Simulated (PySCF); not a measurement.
A molecule has these computed properties:

| Item | Result |
|---|---|
| mean static polarisability (PBE/def2-TZVP, PySCF; gas phase, geometry PBE-D3(BJ)/def2-SVP) | 65.5 bohr³ |
| dipole moment (PBE/def2-TZVP, PySCF; gas phase, geometry PBE-D3(BJ)/def2-SVP) | 2.82 D |
| highest occupied level (PBE0/def2-TZVP, PySCF; gas phase, geometry PBE-D3(BJ)/def2-SVP) | -6.79 eV |
| orbital gap (PBE/def2-TZVP, PySCF; gas phase, geometry PBE-D3(BJ)/def2-SVP) | 4.86 eV |
| orbital gap (PBE0/def2-TZVP, PySCF; gas phase, geometry PBE-D3(BJ)/def2-SVP) | 7.02 eV |
| mean static polarisability (PBE0/def2-TZVP, PySCF; gas phase, geometry PBE-D3(BJ)/def2-SVP) | 63.4 bohr³ |
| dipole moment (PBE0/def2-TZVP, PySCF; gas phase, geometry PBE-D3(BJ)/def2-SVP) | 3.00 D |
| highest occupied level (PBE/def2-TZVP, PySCF; gas phase, geometry PBE-D3(BJ)/def2-SVP) | -5.60 eV |

Q: To which candidate do these values belong?
A) C4H6ClF (SMILES C/C(F)=C(\C)Cl)
B) C3HBrClF (SMILES FC=C=C(Cl)Br)
C) H4Al2F4N2 (SMILES [NH2][Al]([F])[F].[NH2][Al]([F])[F])
D) CH3Cl3OTi (SMILES C[O][Ti]([Cl])([Cl])[Cl])

A: A, C4H6ClF (SMILES C/C(F)=C(\C)Cl). The others differ: CH3Cl3OTi (SMILES C[O][Ti]([Cl])([Cl])[Cl]) has highest occupied level -7.68 eV (PBE/def2-TZVP, PySCF; gas phase, geometry PBE0-D3(BJ)/def2-SVP) and orbital gap 4.00 eV (PBE/def2-TZVP, PySCF; gas phase, geometry PBE0-D3(BJ)/def2-SVP); C3HBrClF (SMILES FC=C=C(Cl)Br) has dipole moment 1.18 D (PBE/def2-TZVP, PySCF; gas phase, geometry B3LYP-D3(BJ)/def2-SVP) and highest occupied level -6.65 eV (PBE/def2-TZVP, PySCF; gas phase, geometry B3LYP-D3(BJ)/def2-SVP); H4Al2F4N2 (SMILES [NH2][Al]([F])[F].[NH2][Al]([F])[F]) has highest occupied level -8.34 eV (PBE/def2-TZVP, PySCF; gas phase, geometry B3LYP-D3(BJ)/def2-SVP) and highest occupied level -10.04 eV (PBE0/def2-TZVP, PySCF; gas phase, geometry B3LYP-D3(BJ)/def2-SVP).
